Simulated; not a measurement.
## PaGe2, relaxed from a AlB2-type start to space group Cmmm (read at 0.02 Å)

The computed numbers are results of PBE+U (U_eff = 2 eV on Pa 5f), scalar-relativistic (collinear spin) in a plane-wave PAW code at 420 eV, 4×4×4 k-mesh, Gaussian smearing of 0.05 eV; PAW files: the program's generated set soft_2.

```
Pa Ge
1.0
     4.38172   -0.02122    0.00000
    -2.20924    3.82651    0.00000
     0.00000    0.00000    3.98912
Pa Ge
1 2
Cartesian
  0.0000 0.0000 0.0000
  -0.0123 2.5439 1.9946
  2.1847 1.2614 1.9946
```

This is a trial structure made by placing the elements on a prototype's sites, so it needn't be the stable form.

Starting moments: Pa 1.0 μB on each such atom, all parallel.

Two runs on this cell, alike but for how the open shells were started and searched, both converged. The ends of their outputs, energies left out:

Run A:

```
Magnetization: 1.1558 μB (21.0779 up, 19.9221 down)
Absolute magnetization: 1.2456 μB (∫|ρ↑−ρ↓|, with the PAW one-centre terms)
Per-site moments (μB) at R_I (Å): [(1.00553, 1.32658), (-0.01123, 1.04061), (-0.01123, 1.04061)]
Entropy (-TS):   -0.002526 eV (-0.842 meV/atom)
Fermi energy:    14.166584 eV
--- Stress (GPa, compression-positive) ---
       -2.085779       1.308182       0.000000
        1.308208      -0.535482       0.000000
        0.000000       0.000000      -1.469496
  P = ⅓ Tr σ = -1.3636 GPa (-13.636 kbar)
--- Löwdin populations: 3 sites ---
  site symbol       q [e]    m [muB]
     0     Pa     13.0303     1.2076
     1     Ge     13.9487    -0.0272
     2     Ge     13.9487    -0.0272
--- Occupation matrices: 1 shell (run DFT+U table (all-electron-ortho-atomic); ε = 2.02e-3) ---
  Pa0 f_5F up     Tr n = 1.3288  λ = 0.033 0.054 0.067 0.070 0.083 0.148 0.875  [x(x2-3y2) 0.93 B3u(0.94) | y(3x2-y2) 0.63 B2u(0.73) | yz2 0.87 B3u(0.56) | xz2 0.66 B2u(0.78) | z3 0.95 B1u(0.96) | xyz 0.73 Au(0.69) | z(x2-y2) 0.77 B1u(0.73)]
  Pa0 f_5F dn     Tr n = 0.2968  λ = 0.013 0.027 0.044 0.045 0.050 0.054 0.064  [x(x2-3y2) 1.00 B3u(1.00) | z3 1.00 B1u(1.00) | 2× xz2 0.50 B2u(0.50) | z(x2-y2) 0.85 B1u(0.63) | y(3x2-y2) 0.99 B2u(0.99) | xyz 0.85 Au(0.63)]
```

Run B:

```
Magnetization: 1.1969 μB (21.0984 up, 19.9016 down)
Absolute magnetization: 1.3085 μB (∫|ρ↑−ρ↓|, with the PAW one-centre terms)
Per-site moments (μB) at R_I (Å): [(1.06857, 1.32658), (-0.01358, 1.04061), (-0.01358, 1.04061)]
Entropy (-TS):   -0.002471 eV (-0.824 meV/atom)
Fermi energy:    14.005554 eV
--- Stress (GPa, compression-positive) ---
       -1.493479       0.253831       0.000000
        0.253831      -1.786578       0.000000
        0.000000       0.000000      -1.960000
  P = ⅓ Tr σ = -1.7467 GPa (-17.467 kbar)
--- Löwdin populations: 3 sites ---
  site symbol       q [e]    m [muB]
     0     Pa     13.0246     1.2532
     1     Ge     13.9519    -0.0289
     2     Ge     13.9519    -0.0289
--- Occupation matrices: 1 shell (run DFT+U table (all-electron-ortho-atomic); ε = 8.25e-3) ---
  Pa0 f_5F up     Tr n = 1.4285  λ = 0.016 0.038 0.056 0.056 0.058 0.594 0.611  [x(x2-3y2) 1.00 B3u(1.00) | z3 1.00 B1u(1.00) | 3× y(3x2-y2) 0.33 B2u(0.67) | z(x2-y2) 0.75 Au(1.00) | xyz 0.75 B1u(1.00)]
  Pa0 f_5F dn     Tr n = 0.2678  λ = 0.012 0.027 0.041 0.042 0.044 0.050 0.053  [x(x2-3y2) 1.00 B3u(1.00) | z3 1.00 B1u(1.00) | 5× y(3x2-y2) 0.20 B2u(0.40)]
```

**Question.** Which run ended in a state above the other, and by how much?

**Answer.** Run B, by 28 meV/atom. The Hubbard penalty (U/2) Σ λ(1 − λ), summed over the shells' natural occupations, is 0.95 eV in it and 0.80 eV in the other, beside a total difference of 0.08 eV a cell: fractional occupations explain most of it. In the program's symmetry labels (of the site's group or the nearest higher one, in the neighbours' frame), the partly filled channel of Pa holds 0.6 in Au, 0.6 in B1u in the higher state and 0.3 in Au, 0.8 in B1u in the lower.

**Question.** How was each started, and what does that suggest?

**Answer.** The higher one: from atoms, symmetry kept, no search for lower states. The lower one: from atoms, default search. That state was reached by 2 of 4 converged starts: from atoms, default search; from atoms, wider search. Convergence alone doesn't show that the lowest state was found, so several starts are run and the lowest energy is kept. Here keeping the full symmetry without a search trapped the shell.

λ are the eigenvalues of the shell's occupation matrix; the brackets give the leading real orbital and the representation of each set, with weights.

No spin–orbit coupling, a notable omission for heavy elements. The order of the orbitals lowers the symmetry: the run keeps 4 of the 8 point operations that the cell and its moments have. Site moments are of spin, integrated over atomic spheres. The k-mesh is coarse, so small energy differences aren't converged.

The program flagged the higher state as a possible saddle point.

The pressure of the lower state is -1.4 GPa, since the cell was relaxed in another state.

A lower state of the open shells can't be excluded.

Timing: 3 of the runs behind this (PBE+U single point; inputs of 3 atoms) took 5.7 to 62 s of wall time each, on 2 threads of Arm Neoverse V1. Launch command: `dft run input.yaml --threads 2 --pin off --max-ram 3072MiB --backend cpu --events-out ev --progress --plain --runs-dir out`. The hosts were shared, so the times are rough. The program was a development build.
